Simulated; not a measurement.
Input:

Input:
```yaml
crystal:
  lattice:
    - [4.0892803984, 0.0, 0.0]
    - [-2.0446401992, 3.5414207083, 0.0]
    - [0.0, 0.0, 9.378051927]
  atoms:
    - { symbol: Sr, position: [0.0, 0.0, 0.5] }
    - { symbol: Sr, position: [0.0, 0.0, 0.0] }
    - { symbol: Si, position: [0.6666666667, 0.3333333333, 0.75] }
    - { symbol: Si, position: [0.3333333333, 0.6666666667, 0.25] }
    - { symbol: Cu, position: [0.6666666667, 0.3333333333, 0.25] }
    - { symbol: Cu, position: [0.3333333333, 0.6666666667, 0.75] }
kpoints:
  mp_grid: { grid: [12, 12, 5] }
hamiltonian:
  xc: r2scan
  pseudopotentials: { kind: paw }
scf:
  occupations: { method: gaussian, width: 0.05 }
relax:
  f_tol: 0.01
  max_steps: 60
  cell: { stress_tol: 0.008 }
output: { eigenvalues: true }
```

Output (shortened):

```
Pseudopotential: Sr, paw, valence charge 10
Pseudopotential: Si, paw, valence charge 4
Pseudopotential: Cu, paw, valence charge 19
Functional definition: r2SCAN
Crystal: 6 atoms, lattice volume = 135.812 Å³
Basis set: ecut = 500 eV, 3473 PW (Γ), exchange–correlation on 120×120×288 points (64 copies of the dense FFT grid, shifted against one another)
Bands: 40, of which v1, the nominal top of the filled ones, is band 33 counted from 1 (32 counted from 0)
Symmetry: 24 space group operations
Space group: P63/mmc (ITA 194), of the structure as read, at distance tolerance 5.1e-5 Å
k-points: 57 of 720
SCF iter   1: F=—  HF=-21653.112530 eV  |F-HF|=—  |Δ(HF+E_count)|=         —  Δρ=2.44e-2  dr2=5.69e-1  dr2_τ=2.17e-2  ethr=1.77e-3  ⟨swp⟩=10.2  Hψ=11801  notcnv=0  defer=16
preconditioner: auto → Kerker (q_TF=auto, 2.419 Å⁻¹)
SCF iter   2: F=—  HF=-21653.241433 eV  |F-HF|=—  |Δ(HF+E_count)|=   1.29e-1  Δρ=2.04e-2  dr2=3.06e-1  dr2_τ=3.63e-3  ethr=8.62e-4  ⟨swp⟩=2.8  Hψ=3930  notcnv=0  defer=149
SCF iter   3: F=—  HF=-21653.159111 eV  |F-HF|=—  |Δ(HF+E_count)|=   8.23e-2  Δρ=5.33e-3  dr2=4.43e-2  dr2_τ=2.46e-4  ethr=4.64e-4  ⟨swp⟩=2.0  Hψ=3268  notcnv=0  defer=149
SCF iter   4: F=—  HF=-21653.151098 eV  |F-HF|=—  |Δ(HF+E_count)|=   8.01e-3  Δρ=1.67e-3  dr2=4.30e-3  dr2_τ=9.03e-5  ethr=6.72e-5  ⟨swp⟩=2.5  Hψ=3649  notcnv=0  defer=149
SCF iter   5: F=—  HF=-21653.151348 eV  |F-HF|=—  |Δ(HF+E_count)|=   2.50e-4  Δρ=5.99e-4  dr2=1.03e-3  dr2_τ=1.51e-5  ethr=6.52e-6  ⟨swp⟩=2.0  Hψ=3064  notcnv=0  defer=149
SCF iter   6: F=—  HF=-21653.151342 eV  |F-HF|=—  |Δ(HF+E_count)|=   5.63e-6  Δρ=3.78e-4  dr2=1.75e-4  dr2_τ=1.26e-6  ethr=1.56e-6  ⟨swp⟩=2.6  Hψ=3190  notcnv=0  defer=149
SCF iter   7: F=—  HF=-21653.151344 eV  |F-HF|=—  |Δ(HF+E_count)|=   2.08e-6  Δρ=7.19e-5  dr2=4.26e-6  dr2_τ=7.90e-8  ethr=2.64e-7  ⟨swp⟩=2.4  Hψ=2896  notcnv=0  defer=149
SCF iter   8: F=—  HF=-21653.151351 eV  |F-HF|=—  |Δ(HF+E_count)|=   6.31e-6  Δρ=1.49e-5  dr2=2.15e-7  dr2_τ=3.43e-9  ethr=6.45e-9  ⟨swp⟩=2.0  Hψ=3099  notcnv=0  defer=149
SCF iter   9: F=-21653.151351 eV  HF=-21653.151351 eV  |F-HF|=1.24e-9  |Δ(HF+E_count)|=   6.45e-8  Δρ=2.55e-6  dr2=1.47e-8  dr2_τ=2.85e-10  ethr=1.52e-10  ⟨swp⟩=12.5  Hψ=11443  notcnv=0
SCF 1 converged in 9 iterations: F = -21653.151351 eV  dr2 = 1.47e-8
relax step   1: F+E_penalty+E_count = -21653.15135070 eV  Δ(F+E_penalty+E_count) = +0.000e0 eV  max|allowed force component| = 2.591e-16 eV/Å  Δτ_max = 0.0000 Å  P = -0.106 GPa  Ω = 135.812 Å³  (9 SCF iters, dr2 threshold 1.00e-7 eV, accepted)
Crystal: 6 atoms, lattice volume = 135.935 Å³
iter 1 solved again at ethr=2.87e-7 eV; its pass at ethr=3.10e-3 eV (dr2=1.90e-4 eV) is discarded
SCF iter   1: F=—  HF=-21653.151136 eV  |F-HF|=—  |Δ(HF+E_count)|=         —  Δρ=2.55e-4  dr2=8.36e-5  dr2_τ=4.85e-4  ethr=2.87e-7  ⟨swp⟩=3.0  Hψ=12713  notcnv=0
preconditioner: auto → Kerker (q_TF=auto, 2.419 Å⁻¹)
SCF iter   2: F=—  HF=-21653.152025 eV  |F-HF|=—  |Δ(HF+E_count)|=   8.89e-4  Δρ=2.86e-4  dr2=5.97e-5  dr2_τ=5.59e-7  ethr=1.27e-7  ⟨swp⟩=2.0  Hψ=4154  notcnv=0
SCF iter   3: F=—  HF=-21653.152017 eV  |F-HF|=—  |Δ(HF+E_count)|=   8.29e-6  Δρ=9.61e-5  dr2=1.65e-5  dr2_τ=2.05e-7  ethr=9.05e-8  ⟨swp⟩=2.0  Hψ=2954  notcnv=0
SCF iter   4: F=—  HF=-21653.152018 eV  |F-HF|=—  |Δ(HF+E_count)|=   1.39e-6  Δρ=5.30e-5  dr2=4.97e-6  dr2_τ=5.73e-8  ethr=2.49e-8  ⟨swp⟩=1.9  Hψ=2373  notcnv=0
SCF iter   5: F=—  HF=-21653.152020 eV  |F-HF|=—  |Δ(HF+E_count)|=   1.19e-6  Δρ=1.53e-5  dr2=3.72e-7  dr2_τ=5.07e-9  ethr=7.53e-9  ⟨swp⟩=2.0  Hψ=3424  notcnv=0
SCF iter   6: F=-21653.152020 eV  HF=-21653.152020 eV  |F-HF|=5.75e-8  |Δ(HF+E_count)|=   7.38e-8  Δρ=8.68e-6  dr2=8.97e-8  dr2_τ=5.38e-10  ethr=2.69e-10  ⟨swp⟩=7.0  Hψ=10260  notcnv=0
SCF 2 converged in 6 iterations: F = -21653.152020 eV  dr2 = 8.97e-8
relax step   2: F+E_penalty+E_count = -21653.15201964 eV  Δ(F+E_penalty+E_count) = -6.689e-4 eV  max|allowed force component| = 7.864e-17 eV/Å  Δτ_max = 0.0000 Å  P = -0.115 GPa  Ω = 135.935 Å³  energy of the carried Pulay correction = -1.468e-5 eV  (6 SCF …
Crystal: 6 atoms, lattice volume = 135.701 Å³
iter 1 solved again at ethr=6.53e-7 eV; its pass at ethr=3.10e-3 eV (dr2=4.31e-4 eV) is discarded
SCF iter   1: F=—  HF=-21653.152038 eV  |F-HF|=—  |Δ(HF+E_count)|=         —  Δρ=6.52e-4  dr2=4.21e-4  dr2_τ=1.10e-4  ethr=6.53e-7  ⟨swp⟩=2.6  Hψ=11175  notcnv=0
preconditioner: auto → Kerker (q_TF=auto, 2.419 Å⁻¹)
SCF iter   2: F=—  HF=-21653.152252 eV  |F-HF|=—  |Δ(HF+E_count)|=   2.15e-4  Δρ=6.16e-4  dr2=2.54e-4  dr2_τ=2.50e-6  ethr=6.37e-7  ⟨swp⟩=2.0  Hψ=4130  notcnv=0
SCF iter   3: F=—  HF=-21653.152188 eV  |F-HF|=—  |Δ(HF+E_count)|=   6.48e-5  Δρ=6.85e-5  dr2=8.30e-6  dr2_τ=3.79e-8  ethr=3.84e-7  ⟨swp⟩=2.0  Hψ=3004  notcnv=0
SCF iter   4: F=—  HF=-21653.152175 eV  |F-HF|=—  |Δ(HF+E_count)|=   1.28e-5  Δρ=3.95e-5  dr2=9.95e-7  dr2_τ=4.08e-8  ethr=1.26e-8  ⟨swp⟩=2.0  Hψ=3235  notcnv=0
SCF iter   5: F=—  HF=-21653.152176 eV  |F-HF|=—  |Δ(HF+E_count)|=   1.08e-6  Δρ=3.53e-5  dr2=8.18e-7  dr2_τ=3.33e-9  ethr=1.51e-9  ⟨swp⟩=2.0  Hψ=4129  notcnv=0
SCF iter   6: F=—  HF=-21653.152176 eV  |F-HF|=—  |Δ(HF+E_count)|=   9.69e-8  Δρ=7.00e-6  dr2=7.69e-8  dr2_τ=1.26e-9  ethr=1.24e-9  ⟨swp⟩=2.0  Hψ=2827  notcnv=0
SCF iter   7: F=-21653.152176 eV  HF=-21653.152176 eV  |F-HF|=8.73e-10  |Δ(HF+E_count)|=  5.68e-10  Δρ=1.58e-6  dr2=5.67e-9  dr2_τ=1.48e-10  ethr=8.81e-11  ⟨swp⟩=4.9  Hψ=7610  notcnv=0
SCF 3 converged in 7 iterations: F = -21653.152176 eV  dr2 = 5.67e-9
relax step   3: F+E_penalty+E_count = -21653.15217603 eV  Δ(F+E_penalty+E_count) = -1.564e-4 eV  max|allowed force component| = 1.511e-16 eV/Å  Δτ_max = 0.0000 Å  P = +0.005 GPa  Ω = 135.701 Å³  energy of the carried Pulay correction = +2.937e-5 eV  (7 SCF …
Crystal: 6 atoms, lattice volume = 135.701 Å³
iter 1 solved again at ethr=2.24e-6 eV; its pass at ethr=3.10e-3 eV (dr2=1.48e-3 eV) is discarded
SCF iter   1: F=—  HF=-21653.152132 eV  |F-HF|=—  |Δ(HF+E_count)|=         —  Δρ=4.82e-5  dr2=1.04e-7  dr2_τ=3.49e-8  ethr=2.24e-6  ⟨swp⟩=3.0  Hψ=18086  notcnv=0
preconditioner: auto → Kerker (q_TF=auto, 2.419 Å⁻¹)
SCF iter   2: F=—  HF=-21653.152144 eV  |F-HF|=—  |Δ(HF+E_count)|=   1.25e-5  Δρ=2.48e-5  dr2=4.05e-8  dr2_τ=3.11e-7  ethr=1.58e-10  ⟨swp⟩=3.6  Hψ=5840  notcnv=0
SCF iter   3: F=—  HF=-21653.152149 eV  |F-HF|=—  |Δ(HF+E_count)|=   5.25e-6  Δρ=1.14e-5  dr2=4.82e-8  dr2_τ=3.76e-8  ethr=6.13e-11  ⟨swp⟩=2.1  Hψ=4092  notcnv=0
SCF iter   4: F=—  HF=-21653.152150 eV  |F-HF|=—  |Δ(HF+E_count)|=   7.08e-7  Δρ=2.88e-6  dr2=3.26e-9  dr2_τ=3.34e-9  ethr=6.13e-11  ⟨swp⟩=2.0  Hψ=3581  notcnv=0
SCF iter   5: F=—  HF=-21653.152150 eV  |F-HF|=—  |Δ(HF+E_count)|=   8.56e-8  Δρ=1.12e-6  dr2=1.58e-9  dr2_τ=3.00e-10  ethr=4.94e-12  ⟨swp⟩=2.0  Hψ=3585  notcnv=0
SCF iter   6: F=—  HF=-21653.152150 eV  |F-HF|=—  |Δ(HF+E_count)|=   7.69e-9  Δρ=8.05e-7  dr2=5.81e-10  dr2_τ=1.35e-11  ethr=2.39e-12  ⟨swp⟩=2.0  Hψ=3581  notcnv=0
SCF iter   7: F=—  HF=-21653.152150 eV  |F-HF|=—  |Δ(HF+E_count)|=    0.00e0  Δρ=2.25e-7  dr2=5.29e-11  dr2_τ=1.23e-12  ethr=1.00e-12  ⟨swp⟩=2.0  Hψ=2780  notcnv=0
SCF iter   8: F=—  HF=-21653.152150 eV  |F-HF|=—  |Δ(HF+E_count)|=  3.64e-12  Δρ=6.26e-8  dr2=6.09e-12  dr2_τ=3.45e-13  ethr=1.00e-12  ⟨swp⟩=1.0  Hψ=2280  notcnv=0
SCF iter   9: F=-21653.152150 eV  HF=-21653.152150 eV  |F-HF|=3.64e-12  |Δ(HF+E_count)|=  1.09e-11  Δρ=1.91e-8  dr2=3.38e-13  dr2_τ=3.44e-15  ethr=1.00e-12  ⟨swp⟩=6.2  Hψ=10236  notcnv=0
SCF 4 converged in 9 iterations: F = -21653.152150 eV  dr2 = 3.38e-13
relax step   4: F+E_penalty+E_count = -21653.15215025 eV  Δ(F+E_penalty+E_count) = +2.578e-5 eV  max|allowed force component| = 1.634e-16 eV/Å  Δτ_max = 0.0000 Å  P = +0.005 GPa  Ω = 135.701 Å³  stress off target by 5.62e-3 GPa  SCF on the basis re-selected …
basis re-selected at this cell: Δ(F+E_penalty+E_count) = +2.578e-5 eV, ΔP =  0.000 GPa vs the last step
the relaxation is at rest under the 24 symmetry operations that the run kept from its start: a minimum is not shown …
SCF converged after 9 iterations
Free energy (F): -21653.152150 eV
Harris-Foulkes:  -21653.152150 eV  (|F-HF|=3.64e-12)
Internal energy: -21653.146814 eV  (E = F + TS)
E sigma→0 (E₀):  -21653.149482 eV
Entropy (-TS):   -0.005336 eV (-0.889 meV/atom)
Fermi energy:    8.535022 eV
--- Per-component energies (eV) ---
  E_band       = -1235.217331
  E_kinetic    = 1170.708124
  E_local      = -13167.195692  (includes V_loc(G=0)·N_el)
  E_nonlocal   = 1235.437422
  E_hartree    = 5624.306953
  E_xc         = -597.459972
  E_vxc        = -704.309067  (∫ρ·V_xc dr)
  E_paw        = -9820.443081  (= ΣΔE_a)
  E_vpaw       = -1059.609559  (= ΣTr[D̂ρ^β])
  E_aug_tail   = 0.000321  (compensation charges beyond the density's cutoff)
  E_vtau       = 41.137149  (kinetic-family band-sum trace: ∫τ·v_τ [+ j·A + Jᵃ·Aᵃ] dr)
  E_ewald      = -6097.453734
  E_core_change = -1.047155  (= ΣΔE_core)
  E_smearing   = -0.005336  (= −TS)
  E_closure    = 0.000000  (closes the sum)
  Σ components = -21653.152150   (vs F -21653.152150, Δ=0.00e0)
  [band-id]    e_kinetic+e_local+e_nonlocal+2·e_hartree+e_vxc+e_vpaw+e_augmentation_tail+e_vtau = -1235.217396   (vs E_band -1235.217331, Δ=-6.52e-5)
--- Forces (eV/Å), atoms counted from 1 ---
  atom   1  Sr     0.00000000     0.00000000     0.00000000
  atom   2  Sr     0.00000000     0.00000000     0.00000000
  atom   3  Si     0.00000000     0.00000000     0.00000000
  atom   4  Si     0.00000000     0.00000000     0.00000000
  atom   5  Cu     0.00000000     0.00000000     0.00000000
  atom   6  Cu     0.00000000     0.00000000     0.00000000
  max |Σ_I F_I| component: 7.40e-17 eV/Å
--- Stress (GPa, compression-positive) ---
        0.005622       0.000000       0.000000
        0.000000       0.005622       0.000000
        0.000000       0.000000       0.003507
  P = ⅓ Tr σ = 0.0049 GPa (0.049 kbar)
--- Band table (eV; the first three rows and the last of 57) ---
  k-point 0: bands = ["-108.0147", "-108.0147", "-63.8838", "-63.8838", "-63.8838", "-63.8838", "-63.7046", "-63.7046", "-27.5852", "-27.5833", "-9.0673", "-8.9690", "-8.9326", "-8.9326", "-8.9277", "-8.9277", "-0.5034", "0.1536", "4.8113", "4.8113", …
  k-point 1: bands = ["-108.0147", "-108.0147", "-63.8838", "-63.8838", "-63.8838", "-63.8838", "-63.7046", "-63.7046", "-27.5851", "-27.5835", "-9.0581", "-8.9786", "-8.9321", "-8.9321", "-8.9282", "-8.9282", "-0.4482", "0.0812", "4.8173", "4.8173", …
  k-point 2: bands = ["-108.0147", "-108.0147", "-63.8838", "-63.8838", "-63.8838", "-63.8838", "-63.7046", "-63.7046", "-27.5846", "-27.5840", "-9.0339", "-9.0035", "-8.9309", "-8.9309", "-8.9294", "-8.9294", "-0.2975", "-0.0966", "4.8331", "4.8331", …
  k-point 56: bands = ["-108.0147", "-108.0147", "-63.8839", "-63.8839", "-63.8839", "-63.8839", "-63.7046", "-63.7046", "-27.5629", "-27.5625", "-9.1221", "-9.1221", "-9.1177", "-9.1177", "-8.9482", "-8.9308", "1.4774", "1.4774", "4.5145", "4.5145", …
--- Relaxed structure (3 steps of the walk, 3 accepted, 1 SCFs on fresh bases) ---
  F+E_penalty+E_count = -21653.15215025 eV   max|allowed force component| = 1.634e-16 eV/Å   (the final SCF, on the basis selected at the relaxed cell)
  cell:  # Å, volume = 135.7005 Å³
    - [4.080550545795561, 0.0, -1.0038846612138431e-19]
    - [-2.0402752728977807, 3.5338604340854123, 0.0]
    - [-2.3022345166521316e-19, 0.0, 9.410514333667088]
  atoms:
    - { symbol: Sr, position: [0.0, 0.0, 0.5] }
    - { symbol: Sr, position: [0.0, 0.0, 0.0] }
    - { symbol: Si, position: [0.6666666666666666, 0.3333333333333333, 0.75] }
    - { symbol: Si, position: [0.3333333333333333, 0.6666666666666666, 0.25] }
    - { symbol: Cu, position: [0.6666666666666666, 0.3333333333333333, 0.25] }
    - { symbol: Cu, position: [0.3333333333333333, 0.6666666666666666, 0.75] }
```

Cost: around 2.7 core-minutes (rough) on shared cores.

Space group P6_3/mmc. The workflow started from a Materials Project entry (that database holds measured and hypothetical structures alike); the Crystallography Open Database copy checked does not list it. With Si and Cu taken as one species the cell has the higher symmetry P6/mmm, so it may be an ordered model of a mixed-site phase. Its standing as an ambient phase is unchecked. The cell was relaxed with r²SCAN under the symmetry of its start; whether a distortion lowers the energy is not shown. No spin polarisation was allowed. Spin–orbit coupling is left out wherever it is not named.

Potentials: the later of the program's two PAW sets.

The program is a plane-wave DFT code.
